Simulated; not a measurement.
With plane-wave PAW LDA, ZrO2 in the tetragonal phase (P4_2/nmc; Zr on 2a, O on 4d) relaxes to a = 3.558 Å, c = 5.111 Å. Its formation energy from the elements is -348 kJ/mol of atoms, with no fitted shifts.

It is gapped at this level: 3.98 eV (indirect). The valence maximum lies at A and the conduction minimum at Γ. Electrons at the band edge weigh 0.55, 0.55, 2.0 mₑ (principal values).

An equation-of-state fit gives a bulk modulus of 203 GPa.

This is a known high-temperature phase of the composition, computed here at zero pressure and temperature. The cell was relaxed with LDA under the symmetry of its start; its stability against distortions is not shown here. The run is not spin-polarised. The references are the lowest solids computed at this level, not always the standard phases (solids in place of the gases). Scalar-relativistic: spin–orbit coupling is off unless named, which matters more the heavier the elements.

Potentials: the later of the program's two PAW sets.
